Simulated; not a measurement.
ZnSiP2 (chalcopyrite), relaxed and computed with several functionals (plane waves, PAW).

| functional | a (Å) | c (Å) | V (Å³/atom) | gap (eV) | B₀ by P(V) fit (GPa) |
|---|---|---|---|---|---|
| HSE06 | 5.403 | 10.465 | 19.09 | 2.00 | 91.9 |
| LDA | 5.306 | 10.381 | 18.27 | 1.11 | 97.8 |
| PBEsol | … | … | … | … | … |
| r²SCAN | 5.377 | 10.466 | 18.91 | 1.55 | 93.5 |

### Question
Complete the blanks.

### Answer

- PBEsol, a (Å): 5.353
- PBEsol, c (Å): 10.446
- PBEsol, V (Å³/atom): 18.71
- PBEsol, gap (eV): 1.16
- PBEsol, B₀ by P(V) fit (GPa): 92.5

All cells were relaxed under the symmetry of their starts (and spin orders); stability against distortions was not tested throughout.

Potentials: the later of the program's two PAW sets.

The program is a plane-wave DFT code.
